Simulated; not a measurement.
Data:

OsC:
```cif
data_COs
_chemical_formula_sum 'Os1 C1'
_space_group_name_H-M_alt 'P 1'
_space_group_IT_number 1
_cell_length_a 2.91681
_cell_length_b 2.91681
_cell_length_c 2.70616
_cell_angle_alpha 90.000
_cell_angle_beta 90.000
_cell_angle_gamma 120.000
loop_
_space_group_symop_operation_xyz
  'x, y, z'
loop_
_atom_site_label
_atom_site_type_symbol
_atom_site_fract_x
_atom_site_fract_y
_atom_site_fract_z
_atom_site_occupancy
Os1 Os 0.00000 0.00000 0.00000 1
C1 C 0.66667 0.33333 0.50000 1
```

This is the PBEsol-relaxed structure.

### Question
All from DFT-PBEsol with PAW potentials, unless another level is named. Predict the bulk modulus (Birch–Murnaghan fit).

### Answer
4070 kbar.

### Question
What about the highest zone-centre frequency?

### Answer
573 cm^-1.

Space group P-6m2. The cell is a constructed one: a structure type filled with these elements; neither database checked (COD, Materials Project) lists it. Whether it is the stable phase at ambient conditions was not checked. Symmetry was held in the PBEsol relaxation; whether a distortion lowers the energy is not shown. No spin polarisation was allowed. As this level gives no gap, phonon frequencies hold no LO–TO term and depend on the k-mesh and smearing (Fermi–Dirac, 0.1 eV here). On the denser mesh and wider smearing of the elastic run this cell carries a stress of 0.9 GPa. Spin–orbit coupling is left out wherever it is not named.

Potentials: the earlier of the program's two PAW sets. The files were generated under PBE; for other functionals the program regenerates the frozen cores, and for LDA and PBEsol the local potential too.
